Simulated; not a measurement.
# PaCu in the CuAu-type structure

Method: PBEsol, scalar-relativistic; collinear spin; PAW, 420 eV, 10×10×8 k-mesh, Gaussian smearing of 0.05 eV; PAW files: the program's generated set soft_2.

```cif
data_structure
_symmetry_space_group_name_H-M 'P 1'
_symmetry_Int_Tables_number 1
_cell_length_a 2.9733
_cell_length_b 2.9733
_cell_length_c 4.1234
_cell_angle_alpha 90.000
_cell_angle_beta 90.000
_cell_angle_gamma 90.000
_cell_volume 36.45
loop_
_atom_site_label
_atom_site_type_symbol
_atom_site_fract_x
_atom_site_fract_y
_atom_site_fract_z
_atom_site_occupancy
Pa1 Pa 0.00000 0.00000 0.00000 1
Cu1 Cu 0.50000 0.50000 0.50000 1
```

The cell came from substitution into a structure type; no database entry of this phase was matched, which doesn't show that none exists.

Magnetic state: non-magnetic, site spin moments none.

Question: Which orbitals carry the states at the Fermi level, and how many states are there?

Answer: Within 0.1 eV of it: Pa 5f 61 %, Pa 6d 27 % (shares among the projected shells; no valence p shell of Pa is among them). The density of states at the Fermi level is about 2.3 states/eV per cell, averaged over 0.3 eV.

Density of states (tetrahedra, averaged over 0.4 eV; states/eV per cell of 2 atoms; energy in eV from the Fermi level):

```
E (eV)  DOS
 -6.45  0.1
 -6.05  0.1
 -5.65  0.2
 -5.25  0.5
 -4.85  1.0
 -4.45  1.8
 -4.05  3.9
 -3.65  7.7
 -3.25  9.0
 -2.85  3.3
 -2.45  1.4
 -2.05  1.6
 -1.65  1.0
 -1.25  2.1
 -0.85  2.3
 -0.45  2.4
 -0.05  2.4
  0.35  4.9
  0.75  6.1
  1.15  4.6
  1.55  6.1
  1.95  4.3
  2.35  4.9
  2.75  2.8
  3.15  1.7
  3.55  1.3
  3.95  1.1
```

No spin–orbit coupling, a notable omission for heavy elements. The run wasn't fully tested for a lower electronic state. The starting moments died out; a magnetic state reached from other starts isn't excluded.

Timing: the run behind this (2 atoms in its input, 2 SCF iterations) took 6.7 s of wall time on 4 threads (processor not recorded). The program was a development build.
